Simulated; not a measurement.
Energy landscape near a LiZn₃ structure

Theory: DFT PBEsol, scalar-relativistic, plane waves, PAW.

Plane waves to 420 eV, a k mesh through Γ of 18×18×6 on the computed 4-atom cell and Gaussian smearing (0.10 eV); no spin polarisation.

Reference cell:

```
Li Zn
1.0
     2.79816    0.00000    0.00000
    -1.39908    2.42327    0.00000
     0.00000    0.00000    8.82694
Li Zn
1 3
Direct
  0.00000 0.00000 0.00000
  0.00000 0.00000 0.50000
  0.66667 0.33333 0.24938
  0.66667 0.33333 0.75062
```

Each variant moves atoms of this cell by the vectors given, if any (Å), and then applies a symmetric strain (tensor components, Cartesian axes). The reference cell isn't relaxed at this level. Energies are per atom at zero smearing, counted from the lowest variant. Pressure is positive in compression.

1. strain (xx yy zz yz xz xy, %) 6.80 6.80 0.80 0.00 0.00 0.00; moves: Zn3 (0.000, 0.000, -0.141); Zn4 (0.000, 0.000, 0.141)
2. strain (xx yy zz yz xz xy, %) 1.08 1.08 10.08 0.00 0.00 0.00; moves: Zn3 (0.000, 0.000, -0.042); Zn4 (0.000, 0.000, 0.042)
3. strain (xx yy zz yz xz xy, %) 0.91 0.91 -8.09 0.00 0.00 0.00; moves: Zn3 (0.000, 0.000, 0.212); Zn4 (0.000, 0.000, -0.212)
4. strain (xx yy zz yz xz xy, %) 0.52 0.52 -5.48 0.00 0.00 0.00; moves: Zn3 (0.000, 0.000, 0.354); Zn4 (0.000, 0.000, -0.354)

```
result  ΔE (meV/atom) P (GPa) largest force (eV/Å)
     A            0.0    -8.11                  0.13
     B            2.9     5.72                  1.38
     C           35.5    -7.79                  0.56
     D           89.4     8.55                  2.22
```

Problem. Which variant gave which result?

Solution. A is 2, B is 3, C is 1, D is 4.

Time and hardware: 4 timed runs behind this (PBEsol single point; inputs of 4 atoms) needed 29 to 31 s of wall time each, on one thread (processor not recorded). The program was a development build.
